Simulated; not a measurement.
**Ga₃BAs₂ and its competing phases**

Method: DFT PBE, scalar-relativistic, plane waves, PAW. All cells share a 420 eV cutoff and Γ-centred k meshes spaced at most about 0.3 Å⁻¹ (about 0.25 or finer for metals, 2π included). No spin polarisation.

Energies over the elements count from the elements' standard structures at the same level, with no fitted energy shifts.

These are static total energies at zero pressure. The reference form of As is held partly by dispersion forces, which this level lacks.

The competitors are the elements and 4 reference phases of this chemical system (from databases or known types: B6As, BAs, Ga3As, GaAs), relaxed at the same level; other known phases may be missing.

The candidate was reached from: Zr2AlFe3 type (R-3m).

```
Ga B As
1.0
     3.26361    1.88425    2.95270
    -3.26361    1.88425    2.95270
     0.00000   -3.76849    2.95270
Ga B As
3 1 2
Direct
  0.00000 0.50000 0.50000
  0.50000 0.00000 0.50000
  0.50000 0.50000 0.00000
  0.50000 0.50000 0.50000
  0.13269 0.13269 0.13269
  0.86731 0.86731 0.86731
```

The lowest competing mixture at this composition:

```json
{"phase": "Ga", "space group": "-", "source": "element", "share of atoms": "0.1944", "ΔE_f (eV/atom)": "-0.0013"}
{"phase": "B6As", "space group": "R-3m (No. 166)", "source": "Materials Project", "share of atoms": "0.1944", "ΔE_f (eV/atom)": "-0.174"}
{"phase": "GaAs", "space group": "F-43m (No. 216)", "source": "COD", "share of atoms": "0.6111", "ΔE_f (eV/atom)": "-0.352"}
```

The lowest database cell of Ga (-0.0013) lies slightly below the reference, hence the non-zero entry.

**Question.** What are the hull's energy here, the candidate's formation energy and its margin?

**Answer.** The hull lies at -0.249 eV/atom, the weighted sum of the last column. The candidate has 0.429 eV/atom, which is 0.68 eV/atom above it. The candidate matches no cell in the subsets of the Crystallography Open Database and the Materials Project at hand. A phase this far over the hull is unlikely to be made. It holds As–As pairs (shortest 2.35 Å).
